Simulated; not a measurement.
## Is this TaAl3N4 stable against decomposition?

Level of theory: DFT PBE, scalar-relativistic, plane waves, PAW. All cells share a 420 eV cutoff and Γ-centred k meshes spaced at most about 0.3 Å⁻¹ (about 0.25 or finer for metals, 2π included). No spin polarisation.

Energies over the elements count from the elements' standard structures at the same level (N₂ as a molecule), with no fitted energy shifts.

These are static total energies at zero pressure. These runs have no spin–orbit coupling, which can matter for Ta.

The competitors are the elements and 10 reference phases of this chemical system (from databases or known types, among them AlN, Ta2Al, Ta2N, Ta3N, Ta3N5, Ta4N3, Ta4N5, Ta5N6), relaxed at the same level; other known phases may be missing.

The candidate was reached from: Ta and Al ordered on tungsten carbide sites.

```xyz
8
Lattice="5.7539 0.0000 0.0000 -2.8770 4.9830 0.0000 0.0000 0.0000 2.6962" Properties=species:S:1:pos:R:3 pbc="T T T"
Ta    2.8770    1.6610    1.3481
Al    0.0000    1.5949    1.3481
Al   -1.4957    4.1856    1.3481
Al    1.4957    4.1856    1.3481
N     0.0000    0.0000    0.0000
N    -1.4101    2.5079    0.0000
N     0.0000    4.9503    0.0000
N     1.4101    2.5079    0.0000
```

Q: Into what would it decompose?

A: Its formation energy is -0.585 eV/atom. The lowest competing mixture at this composition is this:

```
phase       space group             source  share of atoms  ΔE_f (eV/atom)
  AlN  P6_3mc (No. 186)                COD          0.7500          -1.368
  TaN   P-62m (No. 189)  Materials Project          0.2500          -1.164
```

The mixture lies at -1.317 eV/atom, and the candidate lies 0.73 eV/atom above it. The candidate matches no cell in the subsets of the Crystallography Open Database and the Materials Project at hand. A phase this far over the hull is unlikely to be made.
